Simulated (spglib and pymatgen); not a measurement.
```cif
data_Mg4Se4
_chemical_formula_sum 'Mg4 Se4'
_space_group_name_H-M_alt 'Fm-3m'
_space_group_IT_number 225
_space_group_name_Hall '-F 4 2 3'
_cell_length_a 5.46745
_cell_length_b 5.46745
_cell_length_c 5.46745
_cell_angle_alpha 90.000
_cell_angle_beta 90.000
_cell_angle_gamma 90.000
loop_
_atom_site_label
_atom_site_type_symbol
_atom_site_symmetry_multiplicity
_atom_site_Wyckoff_symbol
_atom_site_fract_x
_atom_site_fract_y
_atom_site_fract_z
_atom_site_occupancy
Mg1 Mg 4 a 0.00000 0.00000 0.00000 1
Se1 Se 4 b 0.50000 0.50000 0.50000 1
```

Task: Treat the ions as point charges Mg +2, Se -2: what are the Madelung potentials and the lattice sum per formula unit?

Result: Ewald energy -36.82 eV per MgSe (-3553 kJ/mol). Potentials: Mg (4a) -18.41 V, Se (4b) 18.41 V (zero of potential: the cell average). This is the point-charge term alone, without repulsion, polarisation or covalency.

Coordinates from mp-10760 of the Materials Project (computed, not measured). By spglib and pymatgen, symprec 0.01 Å.
